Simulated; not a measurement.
K3P, in the lowest of the structures calculated here: P6₃/mmc (No. 194), hP8; a = b = 5.675 Å, c = 10.034 Å, α = β = 90.00°, γ = 120.00°; K 4f (0.667, 0.333, 0.081); K 2b (0.000, 0.000, 0.250); P 2c (0.333, 0.667, 0.250). These are r2SCAN (plane waves to 500 eV, PAW, scalar-relativistic) values and carry that method's errors. Element references, the lowest calculated here: K (the ambient body-centred cubic form, left slightly distorted by the relaxation), P (Cmce).

Total energies (eV/atom, σ → 0; comparable only within this code, potentials and settings):

```json
[
 {"phase": "K3P (P6₃/mmc)", "E (eV/atom)": "-1347.001"},
 {"phase": "K (bcc, slightly distorted)", "E (eV/atom)": "-1542.479"},
 {"phase": "P (Cmce)", "E (eV/atom)": "-759.164"}
]
```

Problem. What is the formation energy of this P6₃/mmc form of K3P from the elements?

Solution. E_f = -1347.001 − [3 × (-1542.479) + 1 × (-759.164)] / 4 = -0.35 eV/atom (-1.4 eV per formula unit).

Static energies, no anion corrections, no zero-point energy. Values are rounded to 0.01 eV/atom. The compounds carry no spin polarisation.
